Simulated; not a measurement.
An input:

Input:
```yaml
crystal:
  lattice:
    - [4.6091396408, 0.0, 0.0]
    - [0.0, 4.6091396408, 0.0]
    - [0.0, 0.0, 4.6091396408]
  atoms:
    - { symbol: Cs, position: [0.0, 0.0, 0.0] }
    - { symbol: I, position: [0.5, 0.5, 0.5] }
kpoints:
  mp_grid: { grid: [6, 6, 6] }
hamiltonian:
  xc: r2scan
  pseudopotentials: { kind: paw }
scf:
  occupations: { method: gaussian, width: 0.01 }
relax:
  f_tol: 0.002
  max_steps: 60
  cell: { stress_tol: 0.004 }
output: { eigenvalues: true }
```

How many symmetry operations and irreducible k-points will the run report?

48 operations, 20 of 216 k-points.

With a cutoff of 500 eV, how many plane waves at Γ?

2517.

It took very roughly 16 core-seconds on shared server cores.

Space group Pm-3m (CsCl type). The cell was relaxed with r²SCAN under the symmetry of its start. Scalar-relativistic: spin–orbit coupling is off unless named, which matters more the heavier the elements.

Potentials: the later of the program's two PAW sets.

The program is a plane-wave DFT code.
